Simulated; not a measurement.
Input file for the unnamed code:

Unnamed-code input:
```yaml
crystal:
  lattice:
    - [4.0282617914, 0.0, 0.0]
    - [-2.0141308957, 3.4885770444, 0.0]
    - [0.0, 0.0, 16.9893876249]
  atoms:
    - { symbol: In, position: [0.0, 0.0, 0.5820846428] }
    - { symbol: In, position: [0.0, 0.0, 0.4179153572] }
    - { symbol: In, position: [0.3333333333, 0.6666666667, 0.9179178096] }
    - { symbol: In, position: [0.3333333333, 0.6666666667, 0.0820821904] }
    - { symbol: Se, position: [0.6666666667, 0.3333333333, 0.8436485404] }
    - { symbol: Se, position: [0.6666666667, 0.3333333333, 0.1563514596] }
    - { symbol: Se, position: [0.3333333333, 0.6666666667, 0.6563380103] }
    - { symbol: Se, position: [0.3333333333, 0.6666666667, 0.3436619897] }
kpoints:
  mp_grid: { grid: [8, 8, 2] }
  band_path:
    path:
      - [[0.0, 0.0, 0.0], [0.5, 0.0, 0.0], [0.3333333333, 0.3333333333, 0.0], [0.0, 0.0, 0.0], [0.0, 0.0, 0.5], [0.5, 0.0, 0.5], [0.3333333333, 0.3333333333, 0.5], [0.0, 0.0, 0.5]]  # Γ-M-K-Γ-A-L-H-A
      - [[0.5, 0.0, 0.5], [0.5, 0.0, 0.0]]  # L-M
      - [[0.3333333333, 0.3333333333, 0.5], [0.3333333333, 0.3333333333, 0.0]]  # H-K
      - [VBM, CBM]
    npoints: 12
hamiltonian:
  xc: r2scan
  dispersion: d4
  pseudopotentials: { kind: paw }
scf:
  n_extra_bands: 16
  convergence: { dr2_threshold: 0.0000000001 }
  occupations: { method: fixed }
checkpoint: { write: static.run }
output:
  forces: true
  stress: true
  eigenvalues: true
  cutoff_correction: 700 eV
  dos:
    e_range: [-15.0, 12.0]
    de: 0.05
    nscf_kmesh: { grid: [12, 12, 3] }
    projected: { site_lists: { cell: [In, Se] } }
```

Output (shortened):

```
Pseudopotentials: kind: paw
Pseudopotential: In, paw, valence charge 13
Pseudopotential: Se, paw, valence charge 16
Functional definition: r2SCAN
Crystal: 8 atoms, lattice volume = 238.750 Å³
Basis set: ecut = 500 eV, 6115 PW (Γ), exchange–correlation on 120×120×500 points (64 copies of the dense FFT grid, shifted against one another)
Bands: 74, of which v1, the nominal top of the filled ones, is band 58 counted from 1 (57 counted from 0)
Symmetry: 12 space group operations
Space group: P-6m2 (ITA 187), of the structure as read, at distance tolerance 6.2e-5 Å
k-points: 20 of 128 (time reversal used)
PAW frozen core: In, regenerated for the run's functional
PAW frozen core: Se, regenerated for the run's functional
Initial wavefunctions: pseudopotential atomic-orbital guess
Eigensolver: davidson
Functional: x = r2scan, c = r2scan; τ floored in thin density (d = 2e-4 eV/Å³)
SCF iter   1: F=—  HF=-44366.075008 eV  |F-HF|=—  |Δ(HF+E_count)|=         —  Δρ=5.81e-3  dr2=6.53e-2  dr2_τ=3.09e-2  ethr=1.77e-3  ⟨swp⟩=5.0  Hψ=4998  notcnv=0  defer=275
all-band conjugate gradients solve this SCF's bands
preconditioner: auto → Resta (q_TF=auto, 2.419 Å⁻¹)
SCF iter   2: F=—  HF=-44366.099976 eV  |F-HF|=—  |Δ(HF+E_count)|=   2.50e-2  Δρ=2.46e-3  dr2=1.00e-2  dr2_τ=4.48e-4  ethr=5.63e-5  ⟨swp⟩=2.5  Hψ=2531  notcnv=0  defer=280
SCF iter   3: F=—  HF=-44366.100452 eV  |F-HF|=—  |Δ(HF+E_count)|=   4.75e-4  Δρ=6.75e-4  dr2=1.07e-3  dr2_τ=3.71e-5  ethr=8.66e-6  ⟨swp⟩=2.6  Hψ=2045  notcnv=0  defer=280
SCF iter   4: F=—  HF=-44366.100597 eV  |F-HF|=—  |Δ(HF+E_count)|=   1.46e-4  Δρ=1.88e-4  dr2=1.14e-4  dr2_τ=4.25e-6  ethr=9.19e-7  ⟨swp⟩=2.7  Hψ=2413  notcnv=0  defer=280
SCF iter   5: F=—  HF=-44366.100609 eV  |F-HF|=—  |Δ(HF+E_count)|=   1.23e-5  Δρ=5.32e-5  dr2=9.41e-6  dr2_τ=2.22e-7  ethr=9.79e-8  ⟨swp⟩=2.5  Hψ=2254  notcnv=0  defer=231
SCF iter   6: F=—  HF=-44366.100652 eV  |F-HF|=—  |Δ(HF+E_count)|=   4.23e-5  Δρ=1.63e-5  dr2=1.09e-6  dr2_τ=2.11e-8  ethr=8.11e-9  ⟨swp⟩=2.0  Hψ=1877  notcnv=0  defer=231
SCF iter   7: F=—  HF=-44366.100652 eV  |F-HF|=—  |Δ(HF+E_count)|=   5.53e-7  Δρ=4.85e-6  dr2=1.08e-7  dr2_τ=6.14e-9  ethr=9.41e-10  ⟨swp⟩=2.0  Hψ=2409  notcnv=0  defer=231
SCF iter   8: F=—  HF=-44366.100652 eV  |F-HF|=—  |Δ(HF+E_count)|=   4.01e-8  Δρ=2.26e-6  dr2=3.33e-8  dr2_τ=7.61e-10  ethr=9.31e-11  ⟨swp⟩=2.0  Hψ=2409  notcnv=0  defer=231
SCF iter  11: F=-44366.100652 eV  HF=-44366.100652 eV  |F-HF|=7.28e-12  |Δ(HF+E_count)|=  1.24e-10  Δρ=5.40e-8  dr2=6.39e-12  dr2_τ=1.06e-12  ethr=1.00e-12  ⟨swp⟩=11.8  Hψ=7903  notcnv=0
SCF 1 converged in 11 iterations: F = -44366.100652 eV  dr2 = 6.39e-12
NSCF: frozen V_eff on 28 k-points
NSCF: frozen V_eff on 28 k-points
NSCF: frozen V_eff on 3 k-points
NSCF: frozen V_eff on 3 k-points
NSCF: frozen V_eff on 3 k-points
NSCF: frozen V_eff on 3 k-points
NSCF: frozen V_eff on 3 k-points
NSCF: frozen V_eff on 3 k-points
NSCF: frozen V_eff on 124 k-points
NSCF: frozen V_eff on 38 k-points
SCF converged after 11 iterations
Free energy (F): -44366.100652 eV
Harris-Foulkes:  -44366.100652 eV  (|F-HF|=7.28e-12)
Internal energy: -44366.100652 eV  (E = F + TS)
E sigma→0 (E₀):  -44366.100652 eV
Estimated correction to a cutoff of 700 eV: -0.003078 eV
Fermi energy:    6.771148 eV
--- Per-component energies (eV) ---
  E_band       = -1938.545725
  E_kinetic    = 1445.492469
  E_local      = -16015.056283  (includes V_loc(G=0)·N_el)
  E_nonlocal   = -909.691406
  E_hartree    = 7382.164356
  E_xc         = -1195.605816
  E_vxc        = -847.873066  (∫ρ·V_xc dr)
  E_paw        = -24439.424843  (= ΣΔE_a)
  E_vpaw       = -426.122338  (= ΣTr[D̂ρ^β])
  E_aug_tail   = -0.000804  (compensation charges beyond the density's cutoff)
  E_vtau       = 50.376836  (kinetic-family band-sum trace: ∫τ·v_τ [+ j·A + Jᵃ·Aᵃ] dr)
  E_ewald      = -10629.900366
  E_disp       = -0.881061  (pairwise vdW)
  E_core_change = -3.196898  (= ΣΔE_core)
  E_smearing   =  0.000000  (= −TS)
  E_closure    = 0.000000  (closes the sum)
  Σ components = -44366.100652   (vs F -44366.100652, Δ=0.00e0)
  [band-id]    e_kinetic+e_local+e_nonlocal+2·e_hartree+e_vxc+e_vpaw+e_augmentation_tail+e_vtau = -1938.545881   (vs E_band -1938.545725, Δ=-1.56e-4)
--- Forces (eV/Å), atoms counted from 1 ---
  atom   1  In     0.00000000     0.00000000     0.00040342
  atom   2  In     0.00000000     0.00000000    -0.00040342
  atom   3  In     0.00000000     0.00000000    -0.00028392
  atom   4  In     0.00000000     0.00000000     0.00028392
  atom   5  Se     0.00000000     0.00000000     0.00018578
  atom   6  Se     0.00000000     0.00000000    -0.00018578
  atom   7  Se     0.00000000     0.00000000    -0.00023533
  atom   8  Se     0.00000000     0.00000000     0.00023533
  max |Σ_I F_I| component: 9.02e-17 eV/Å
--- Stress (GPa, compression-positive) ---
        0.000594       0.000000       0.000000
        0.000000       0.000594       0.000000
        0.000000       0.000000      -0.005100
  P = ⅓ Tr σ = -0.0013 GPa (-0.013 kbar)
  The stress holds the Pulay correction. Without it, at fixed plane waves, as pw.x and ABINIT print it: P = -0.0116 GPa
  The stress includes an estimate of the error left by incomplete SCF convergence (largest component 0.0000 GPa).
--- Band table (eV; the first three rows and the last of 20) ---
  k-point 0: bands = ["-41.4347", "-41.4347", "-41.4347", "-41.4347", "-41.4309", "-41.4309", "-41.4309", "-41.4309", "-41.4038", "-41.4038", "-41.4038", "-41.4038", "-41.4005", "-41.4005", "-41.4005", "-41.4005", "-41.3914", "-41.3914", "-41.3883", "-41.3883", "-8.5569", "-8.5567", "-8.3610", "-8.3610", "-8.3608", "-8.3608", "-8.2729", "-8.2729", "-8.2727", "-8.2727", "-8.2576", "-8.2576", "-8.2575", "-8.2575", "-8.0663", "-8.0663", "-8.0662", "-8.0662", "-8.0631", "-8.0557", "-7.1642", "-7.0066", "-6.9497", "-6.7848", "0.3866", "0.7050", "2.5444", "3.4260", "5.3431", "5.3431", "5.3634", "5.4197", "5.4197", "5.4777", "5.4777", "5.5599", "5.5599", "6.7711", "7.6200", "8.7165", "9.3062", "9.3427", "11.3567", "11.3567", "11.4265", "11.4265", "12.6191", "12.7151", "12.7151", "12.8276", "12.8276", "13.0545", "14.6612", "15.2088"]
  k-point 1: bands = ["-41.4347", "-41.4347", "-41.4347", "-41.4347", "-41.4309", "-41.4309", "-41.4309", "-41.4309", "-41.4038", "-41.4038", "-41.4038", "-41.4038", "-41.4005", "-41.4005", "-41.4005", "-41.4005", "-41.3914", "-41.3914", "-41.3883", "-41.3883", "-8.5569", "-8.5567", "-8.3609", "-8.3609", "-8.3608", "-8.3608", "-8.2729", "-8.2729", "-8.2727", "-8.2727", "-8.2576", "-8.2576", "-8.2575", "-8.2575", "-8.0663", "-8.0663", "-8.0662", "-8.0662", "-8.0597", "-8.0592", "-7.1127", "-7.1104", "-6.8421", "-6.8400", "0.5270", "0.5295", "2.9475", "2.9557", "5.3706", "5.3706", "5.3710", "5.3710", "5.5291", "5.5291", "5.5297", "5.5297", "5.9772", "6.0037", "8.2554", "8.3045", "9.3257", "9.3455", "11.3895", "11.3895", "11.3916", "11.3916", "12.7694", "12.7694", "12.7739", "12.7739", "12.8132", "12.8475", "14.8884", "14.9637"]
  k-point 2: bands = ["-41.4347", "-41.4347", "-41.4346", "-41.4346", "-41.4309", "-41.4309", "-41.4309", "-41.4309", "-41.4038", "-41.4038", "-41.4038", "-41.4038", "-41.4005", "-41.4005", "-41.4005", "-41.4005", "-41.3914", "-41.3914", "-41.3882", "-41.3882", "-8.5594", "-8.5585", "-8.4164", "-8.4112", "-8.3582", "-8.3580", "-8.3453", "-8.3383", "-8.2617", "-8.2617", "-8.2616", "-8.2614", "-8.2500", "-8.2499", "-8.1044", "-8.1010", "-8.0677", "-8.0676", "-7.9981", "-7.9976", "-6.9916", "-6.8473", "-6.7898", "-6.6368", "0.4938", "0.7557", "2.6062", "3.1590", "4.4654", "4.5961", "4.6846", "5.0533", "5.1367", "5.2338", "5.3036", "5.4092", "5.6793", "6.6458", "8.4582", "9.0992", "9.9357", "9.9579", "10.7510", "10.8292", "11.4999", "11.5892", "12.0265", "12.2685", "12.8748", "13.0391", "13.1983", "13.3926", "14.2579", "14.8430"]
  k-point 19: bands = ["-41.4345", "-41.4345", "-41.4345", "-41.4344", "-41.4308", "-41.4308", "-41.4307", "-41.4307", "-41.4038", "-41.4038", "-41.4038", "-41.4038", "-41.4005", "-41.4005", "-41.4005", "-41.4005", "-41.3912", "-41.3912", "-41.3881", "-41.3881", "-8.6920", "-8.6913", "-8.5938", "-8.5930", "-8.4887", "-8.4886", "-8.3754", "-8.3753", "-8.2629", "-8.2628", "-8.2134", "-8.2132", "-8.2078", "-8.2076", "-8.1128", "-8.1127", "-8.0924", "-8.0923", "-7.8935", "-7.8933", "-5.7266", "-5.7238", "-5.6441", "-5.6414", "0.4225", "0.4232", "1.2317", "1.2378", "2.8643", "2.8874", "3.2000", "3.2408", "4.0319", "4.0429", "4.5384", "4.5957", "5.0233", "5.1326", "8.8373", "8.9008", "9.5115", "9.5144", "10.4876", "10.5577", "11.5262", "11.7347", "12.5056", "12.5674", "13.3533", "13.4160", "14.2778", "14.5233", "14.8365", "15.1789"]
  band table: 74 of 74 bands, residual norms ≤ 1.0e-3 eV
```

Cost: roughly 7 core-minutes on shared cores.

The workflow started from a Materials Project entry (that database holds measured and hypothetical structures alike); the Crystallography Open Database copy checked does not list it. It is not the phase usual at ambient conditions (space group No. 194). The cell was relaxed with r²SCAN+D4 under the symmetry of its start; its stability against distortions is not shown here. Spin–orbit coupling is left out wherever it is not named.

Potentials: the later of the program's two PAW sets.

The unnamed code is a plane-wave DFT program.
